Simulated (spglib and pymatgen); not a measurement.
Space group P-3m1 (No. 164); a = b = 3.090 Å, c = 4.989 Å, α = β = 90.00°, γ = 120.00°

```json
[
 {"atom": "Li", "site": "2d", "symmetry": "3m.", "x": "0.6667", "y": "0.3333", "z": "0.1422"},
 {"atom": "Ni", "site": "1b", "symmetry": "-3m.", "x": "0.0000", "y": "0.0000", "z": "0.5000"},
 {"atom": "O", "site": "2d", "symmetry": "3m.", "x": "0.3333", "y": "0.6667", "z": "0.2660"}
]
```

### Question
Describe the stacking of atomic layers parallel to (001) and the surface mesh of an ideal cut.

### Answer
Surface mesh 3.090 Å × 3.090 Å, angle 120.0°, area 8.27 Å². The stacking repeats (up to a lateral shift) every 4.989 Å. Layers (atoms within 0.1 Å grouped), per mesh:

| layer | height (Å) | atoms | formal charge | gap to next (Å) |
|---|---|---|---|---|
| 1 | 0.00 | Li | +1 | 0.62 |
| 2 | 0.62 | O | -2 | 1.17 |
| 3 | 1.78 | Ni | +2 | 1.17 |
| 4 | 2.95 | O | -2 | 0.62 |
| 5 | 3.57 | Li | +1 | 1.42 |

With formal charges Li +1, Ni +2, O -2: the layers are charged, but a repeat unit that starts at layer 1 has no dipole, Tasker type II (non-polar for that cut).

Structure: Materials Project mp-19308, relaxed with DFT. Analysis: spglib and pymatgen, 0.01 Å.
